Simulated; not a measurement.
AgBr (rock salt, Fm-3m) under volume change, PBE in a plane-wave PAW code, scaled uniformly.

```json
[
 {"V (Å³/atom)": "22.667", "E − E(relaxed) (meV/atom)": "29.8", "P (GPa)": "4.71", "gap on the k-mesh (eV)": "0.67"},
 {"V (Å³/atom)": "23.414", "E − E(relaxed) (meV/atom)": "12.4", "P (GPa)": "2.83", "gap on the k-mesh (eV)": "0.67"},
 {"V (Å³/atom)": "24.161", "E − E(relaxed) (meV/atom)": "2.9", "P (GPa)": "1.28", "gap on the k-mesh (eV)": "0.68"},
 {"V (Å³/atom)": "24.908", "E − E(relaxed) (meV/atom)": "0.0", "P (GPa)": "0.00", "gap on the k-mesh (eV)": "0.69"},
 {"V (Å³/atom)": "25.656", "E − E(relaxed) (meV/atom)": "2.5", "P (GPa)": "-1.06", "gap on the k-mesh (eV)": "0.70"},
 {"V (Å³/atom)": "26.403", "E − E(relaxed) (meV/atom)": "9.6", "P (GPa)": "-1.93", "gap on the k-mesh (eV)": "0.72"},
 {"V (Å³/atom)": "27.150", "E − E(relaxed) (meV/atom)": "20.3", "P (GPa)": "-2.65", "gap on the k-mesh (eV)": "0.74"}
]
```

### Question
What does a third-order Birch–Murnaghan fit give for V₀, B₀ and B′?

### Answer
V₀ = 24.91 Å³/atom, B₀ = 38.7 GPa, B′ = 5.4.

### Question
How does the gap respond to pressure near equilibrium?

### Answer
dE_g/d ln V ≈ 0.4 eV, so dE_g/dP = −(dE_g/d ln V)/B₀ ≈ -10 meV/GPa (for the gap sampled on this mesh).

The cell was relaxed with PBE under the symmetry of its start. The run is not spin-polarised. Spin–orbit coupling is left out wherever it is not named.

Potentials: the later of the program's two PAW sets.
